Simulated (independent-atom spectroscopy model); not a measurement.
k-ratios are calculated against notional pure-element standards by Monte Carlo with 8000 tracks; absorption is included, secondary fluorescence is not, and H to Be give no line.

Problem. At 20 keV and take-off angle 52.5° a compound of density 2.689 g/cm³ gives the k-ratios K Kα 0.158, Mo Lα 0.242, Cl Kα 0.497. It holds only these elements. What is its simplest formula?

Solution. The composition follows by iterating the matrix correction: K₂MoCl₆, with mass fractions K 20.2 %, Mo 24.8 %, Cl 55.0 %. The matrix corrections, mass fraction over k-ratio, are K 1.28, Mo 1.02, Cl 1.11; the escaping fractions of the generated X-rays are K 0.71, Mo 0.86, Cl 0.81.

Run: 0.94 s of CPU time on 1 thread of Intel(R) Xeon(R) Processor @ 2.60GHz (shared host), peak memory 0.87 GiB. The time includes the standards where they had not yet been cached.
